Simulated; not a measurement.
Consider the following.

SiO2:
```cif
data_O8Si4
_chemical_formula_sum 'Si4 O8'
_space_group_name_H-M_alt 'I-42d'
_space_group_IT_number 122
_space_group_name_Hall 'I -4 2bw'
_cell_length_a 4.94601
_cell_length_b 4.94601
_cell_length_c 7.31351
_cell_angle_alpha 90.000
_cell_angle_beta 90.000
_cell_angle_gamma 90.000
loop_
_atom_site_label
_atom_site_type_symbol
_atom_site_symmetry_multiplicity
_atom_site_Wyckoff_symbol
_atom_site_fract_x
_atom_site_fract_y
_atom_site_fract_z
_atom_site_occupancy
Si1 Si 4 a 0.00000 0.00000 0.00000 1
O1 O 8 d 0.09818 0.25000 0.12500 1
```
(The calculation used a cell of 6 atoms; values per cell refer to that cell.)

This is the r²SCAN-relaxed structure.

All from plane-wave PAW r²SCAN, unless another level is named.

Give the Bader charges.

Si +3.37, O -1.68 e.

The first step of the workflow began from a Materials Project structure, measured or hypothetical; the Crystallography Open Database copy checked does not list it. It is not the phase usual at ambient conditions (space group No. 92, 152, 154). The cell was relaxed with r²SCAN under the symmetry of its start; whether a distortion lowers the energy is not shown.

Potentials: the later of the program's two PAW sets.
